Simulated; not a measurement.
TiO$_{2}$ (rutile), relaxed with r²SCAN (plane waves, PAW): a = b = 4.597 Å, c = 2.954 Å, α = β = γ = 90.00°.

```
Property                         Value
-------------------------------  -----
gap (eV)                          2.22
ΔH_f (eV/atom)                   -3.28
B₀ by P(V) fit (GPa)               226
electron conductivity mass (mₑ)   0.87
```

### Question
The same phase is relaxed and computed with PBE in the same code. What are the cell and these values now?

### Answer
a = b = 4.643 Å, c = 2.964 Å, α = β = γ = 90.00°.

* **gap (eV)**: 1.86
* **ΔH_f (eV/atom)**: -3.00
* **B₀ by P(V) fit (GPa)**: 199
* **electron conductivity mass (mₑ)**: 0.87

All cells were relaxed under the symmetry of their starts (and spin orders); stability against distortions was not tested throughout. Rows with no word on spin ran without spin polarisation.

Potentials: the later of the program's two PAW sets.

The program is a plane-wave DFT code.

Formation energies count from the lowest solids of the elements computed at the same level, not from gases.
